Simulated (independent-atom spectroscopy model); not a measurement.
TiN: ion backscattering

Material: TiN, density 5.22 g/cm³ (nominal value). Simulated ion backscattering from a thin film (Rutherford cross sections with L'Ecuyer screening, mean atomic weights, no energy loss or resonances); ideal resolution, and atoms about as light as the ion give no peak.

Conditions: 1.5 MeV ⁴He ions, scattering angle 120°.

```
energy (keV)  assignment  relative intensity  kinematic factor  cross section (b/sr)
         619           N                 9.3            0.4127                 0.182
        1166          Ti               100.0            0.7776                  1.96
```
